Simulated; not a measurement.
A plane-wave DFT run (scalar-relativistic PAW potentials unless the input names others): input and command.

```yaml
crystal:
  lattice:
    - [-0.82045785, 0.82045785, 3.66739312]
    - [0.82045785, -0.82045785, 3.66739312]
    - [0.82045785, 0.82045785, -3.66739312]
  atoms:
    - { symbol: B, position: [0.5, 0.5, 0.0] }
    - { symbol: B, position: [0.25, 0.75, 0.5] }
    - { symbol: B, position: [0.75, 0.25, 0.5] }
    - { symbol: I, position: [0.0, 0.0, 0.0] }
basis:
  ecutwfc: 420
kpoints:
  mp_grid: { grid: [20, 20, 20] }
hamiltonian:
  xc: pbe
scf:
  occupations: { method: gaussian, width: 0.1 }
  max_iter: 75
output:
  forces: true
  eigenvalues: true
  stress: true
```

```bash
dft run input.yaml --threads 1 --pin off --max-ram 2560MiB --backend cpu --events-out ev --progress --plain --runs-dir out
```

Abridged log:
```
Basis set: ecut = 420 eV, 205 PW (Γ), FFT grids on a1+a3, a2+a3, a3, exchange–correlation on 30×30×54 points (8 copies of the dense FFT grid, shifted against one another)
Bands: 17, of which v1, the nominal top of the filled ones, is band 13 counted from 1 (12 counted from 0)
Symmetry: 16 space group operations
k-points: 641 of 8000
SCF iter   1: F=—  HF=-31849.534566 eV  |F-HF|=—  |Δ(HF+E_count)|=         —  Δρ=1.19e1  dr2=2.68e4  ethr=1.77e-3  ⟨swp⟩=34.0  Hψ=275044  notcnv=0  defer=183
SCF iter   2: F=—  HF=-12770.461362 eV  |F-HF|=—  |Δ(HF+E_count)|=    1.91e4  Δρ=8.05e0  dr2=1.25e4  ethr=1.77e-3  ⟨swp⟩=46.0  Hψ=638777  notcnv=4672  defer=2534
SCF iter   3: F=—  HF=-9931.474390 eV  |F-HF|=—  |Δ(HF+E_count)|=    2.84e3  Δρ=3.66e0  dr2=3.69e3  ethr=1.77e-3  ⟨swp⟩=22.7  Hψ=249119  notcnv=0  defer=924
SCF iter   4: F=—  HF=-8149.305282 eV  |F-HF|=—  |Δ(HF+E_count)|=    1.78e3  Δρ=2.07e0  dr2=1.21e3  ethr=1.77e-3  ⟨swp⟩=20.7  Hψ=122745  notcnv=0  defer=1659
SCF iter   5: F=—  HF=-7768.702689 eV  |F-HF|=—  |Δ(HF+E_count)|=    3.81e2  Δρ=8.84e-1  dr2=5.32e1  ethr=1.77e-3  ⟨swp⟩=14.2  Hψ=114295  notcnv=0  defer=360
SCF iter   6: F=—  HF=-7766.044320 eV  |F-HF|=—  |Δ(HF+E_count)|=    2.66e0  Δρ=6.05e-1  dr2=8.99e1  ethr=1.77e-3  ⟨swp⟩=12.3  Hψ=76962  notcnv=0  defer=299
SCF iter   7: F=—  HF=-7751.021700 eV  |F-HF|=—  |Δ(HF+E_count)|=    1.50e1  Δρ=2.39e-1  dr2=9.55e0  ethr=1.77e-3  ⟨swp⟩=11.3  Hψ=58788  notcnv=0  defer=418
SCF iter   8: F=—  HF=-7754.390024 eV  |F-HF|=—  |Δ(HF+E_count)|=    3.37e0  Δρ=3.07e-1  dr2=2.47e1  ethr=1.77e-3  ⟨swp⟩=8.8  Hψ=39054  notcnv=0  defer=224  recentre
   ...
SCF iter  10: F=—  HF=-7748.971111 eV  |F-HF|=—  |Δ(HF+E_count)|=    1.37e0  Δρ=5.10e-2  dr2=5.37e-1  ethr=1.77e-3  ⟨swp⟩=7.5  Hψ=31821  notcnv=0  defer=175
SCF iter  11: F=—  HF=-7749.001752 eV  |F-HF|=—  |Δ(HF+E_count)|=   3.06e-2  Δρ=5.09e-2  dr2=7.26e-1  ethr=1.77e-3  ⟨swp⟩=2.5  Hψ=15828  notcnv=0  defer=81
SCF iter  12: F=—  HF=-7748.886401 eV  |F-HF|=—  |Δ(HF+E_count)|=   1.15e-1  Δρ=9.77e-3  dr2=1.75e-2  ethr=1.77e-3  ⟨swp⟩=6.0  Hψ=21952  notcnv=0  defer=128
SCF iter  13: F=—  HF=-7748.883917 eV  |F-HF|=—  |Δ(HF+E_count)|=   2.48e-3  Δρ=2.32e-3  dr2=9.68e-4  ethr=6.74e-5  ⟨swp⟩=2.9  Hψ=20107  notcnv=0  defer=71
SCF iter  14: F=—  HF=-7748.883860 eV  |F-HF|=—  |Δ(HF+E_count)|=   5.69e-5  Δρ=1.06e-3  dr2=2.80e-4  ethr=3.72e-6  ⟨swp⟩=2.6  Hψ=15316  notcnv=0  defer=64
SCF iter  15: F=—  HF=-7748.883826 eV  |F-HF|=—  |Δ(HF+E_count)|=   3.45e-5  Δρ=1.35e-4  dr2=4.22e-6  ethr=1.08e-6  ⟨swp⟩=2.3  Hψ=14552  notcnv=0  defer=59
SCF iter  16: F=—  HF=-7748.883829 eV  |F-HF|=—  |Δ(HF+E_count)|=   3.49e-6  Δρ=1.25e-5  dr2=1.15e-8  ethr=3.85e-10  ⟨swp⟩=16.4  Hψ=138890  notcnv=0
SCF iter  17: F=-7748.883829 eV  HF=-7748.883829 eV  |F-HF|=3.61e-9  |Δ(HF+E_count)|=   7.21e-9  Δρ=4.77e-6  dr2=3.80e-9  ethr=4.41e-11  ⟨swp⟩=4.1  Hψ=49048  notcnv=0
SCF 1 converged in 17 iterations: F = -7748.883829 eV  dr2 = 3.80e-9
SCF converged after 17 iterations
Free energy (F): -7748.883829 eV
Harris-Foulkes:  -7748.883829 eV  (|F-HF|=3.61e-9)
Internal energy: -7748.878551 eV  (E = F + TS)
E sigma→0 (E₀):  -7748.881190 eV
Entropy (-TS):   -0.005278 eV (-1.320 meV/atom)
Fermi energy:    61.795366 eV
--- Forces (eV/Å), atoms counted from 1 ---
  atom   1  B      0.00000000     0.00000000     0.00000000
  atom   2  B      0.00000000     0.00000000     0.00000000
  atom   3  B      0.00000000     0.00000000     0.00000000
  atom   4  I      0.00000000     0.00000000     0.00000000
--- Stress (GPa, compression-positive) ---
     8318.568329       0.000000       0.000000
        0.000000    8318.568329       0.000000
        0.000000       0.000000    1360.707755
  P = ⅓ Tr σ = 5999.2815 GPa (59992.815 kbar)
```

Q: The run was meant for a cell not far from equilibrium. What is wrong with this input?

A: The fault is a lattice far too small (lattice vectors times 0.529). Setting it back cures it. The run converged all the same, with an energy at zero smearing 55.5 eV/atom above the reference's, pressure 5999.28 GPa, largest force 0.000 eV/Å, no gap on the mesh, so convergence alone doesn't show that an input is right. A reference run of the cell with lattice vectors -1.5504 1.5504 6.9304; 1.5504 -1.5504 6.9304; 1.5504 1.5504 -6.9304 Å and the atoms in their places converged, and the end of its own relaxation has pressure -0.01 GPa, largest force 0.000 eV/Å, no gap on the mesh.

It took 55 s on 1 thread of Arm Neoverse V2, with other jobs on the host, peak memory 0.39 GiB.